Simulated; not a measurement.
A distorted cell of YN (rock salt):

```yaml
crystal:
  lattice:
    - [0.00000, 2.45292, 2.45292]
    - [2.45292, 0.00000, 2.45292]
    - [2.45292, 2.45292, 0.00000]
  atoms:
    - { symbol: Y, position: [0.00450, 0.00450, 0.99550] }
    - { symbol: N, position: [0.47146, 0.47146, 0.52854] }
```

These are PBE (plane waves to 420 eV, PAW, scalar-relativistic) values and carry that method's errors. k mesh 12×12×12 (Γ-centred), Fermi-Dirac smearing 0.05 eV. Stress and pressure are positive under compression. The relaxation of YN began in P3_121 and ended in undisplaced rock salt (Fm-3m); the atoms were then displaced from it at a fixed lattice. YN is run without spin polarisation. YN was relaxed with its symmetry unable to fall.

Problem. What forces act on the atoms (eV/Å, Cartesian)?

Solution. 
```tsv
atom	Fx	Fy	Fz
Y1	0.000	0.000	-0.478
N2	0.000	0.000	0.478
```

Problem. Give the stress tensor in GPa and the pressure.

Solution. 
```
   -0.6      0.0      0.0
    0.0     -0.6      0.0
    0.0      0.0      4.4
```
The pressure, a third of the trace, is 1.0 GPa.

(A displaced cell: forces are minus the slopes of the energy, force constants its curvatures, and phonons follow from these.)
